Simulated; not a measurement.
**Fields on a plane of BeSe (zinc blende)**

```
BeSe
1.0
    0.00000     2.58091     2.58091
    2.58091     0.00000     2.58091
    2.58091     2.58091     0.00000
Se Be
1 1
Direct
  0.75000   0.75000   0.75000
  0.00000   0.00000   0.00000
```

The slice is a {110} plane (indices of the conventional cell) through the point (0.000, 0.000, 0.000) (fractional), spanned by u = [100] and v = [1 -1 -1] in vectors of this cell: u (3.65 Å) and v (5.16 Å, at 90° to u). It covers one period; positions are fractions (u, v).

Atoms on it: Se at (0.50, 0.25); Be at (0.00, 0.00).

Calculation: r2SCAN (plane waves to 500 eV, PAW, scalar-relativistic). k mesh 11×11×11. Near the nuclei the fields are pseudised (PAW); where an atom keeps semicore shells as valence, they peak there. BeSe was relaxed with its symmetry unable to fall.

```
v \ u  0.00  0.14  0.29  0.43  0.57  0.71  0.86
-----  ----  ----  ----  ----  ----  ----  ----
0.90   -0.8  -0.8  -1.1  -1.2  -1.2  -1.1  -0.8
0.75   -0.9  -1.1  -1.4  -1.7  -1.7  -1.4  -1.1
0.60   -1.4  -1.4  -1.4  -1.3  -1.3  -1.4  -1.4
0.45   -1.5  -1.2  -0.7  -0.3  -0.3  -0.7  -1.2
0.30   -1.1  -0.7  -0.1   1.1   1.1  -0.1  -0.7
0.15   -0.7  -0.5  -0.1   0.6   0.6  -0.1  -0.5
0.00   -1.4  -0.7  -0.6  -0.6  -0.6  -0.6  -0.7
```

Values: log₁₀ of the valence density in e/Å³. The scale is logarithmic, as a density can span decades between atoms and voids.

```
v \ u   0.00   0.14   0.29   0.43   0.57   0.71   0.86
-----  -----  -----  -----  -----  -----  -----  -----
0.90   0.105  0.129  0.090  0.058  0.058  0.090  0.129
0.80   0.081  0.079  0.069  0.061  0.061  0.069  0.079
0.70   0.042  0.045  0.052  0.059  0.059  0.052  0.045
0.60   0.034  0.036  0.044  0.052  0.052  0.044  0.036
0.50   0.035  0.034  0.036  0.041  0.041  0.036  0.034
0.40   0.034  0.033  0.044  0.066  0.066  0.044  0.033
0.30   0.042  0.038  0.070  0.105  0.105  0.070  0.038
0.20   0.081  0.056  0.056  0.101  0.101  0.056  0.056
0.10   0.105  0.086  0.046  0.062  0.062  0.046  0.086
0.00   0.003  0.105  0.079  0.045  0.045  0.079  0.105
```

Values: density of the lowest conduction band (whole band as if filled, smooth part) in e/Å³. 

| Property | Result |
|---|---|
| Density on the Se–Be line (2.24 Å) at its midpoint | 0.60 e/Å³ |
| ELF at that point | 0.9 |
| ELF maximum in the middle third of the Se–Be line | 0.91, 1.3 Å from Se |
| Element round which the density of the highest valence band (whole band, smooth part) is largest on this plane | Se |
